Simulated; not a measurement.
One stationary structure of Ru. Space group P6₃/mmc (No. 194), hcp (Mg type). Computed with PBE (plane waves to 420 eV, PAW, scalar-relativistic).

Space group P6₃/mmc (No. 194); a = b = 2.7220 Å, c = 4.2908 Å, α = β = 90.00°, γ = 120.00°

| atom | site | symmetry | x | y | z |
|---|---|---|---|---|---|
| Ru | 2d | -6m2 | 0.6667 | 0.3333 | 0.2500 |

```json
{
 "volume_per_atom": "13.77 Å³",
 "density": "12.19 g/cm³",
 "band_gap": "zero (metallic)",
 "Density of states at the Fermi level": "about 0.84 states/eV/atom (0.05 eV Fermi–Dirac broadening, 20×20×11 k-mesh)",
 "shortest_distances": "Ru–Ru 2.66 Å",
 "k-mesh": "20×20×11"
}
```

No spin polarisation in the result.

It was reached from a disturbed copy of a P4₁2₁2 (No. 92) cell, against which it lies -0.63 eV/atom.
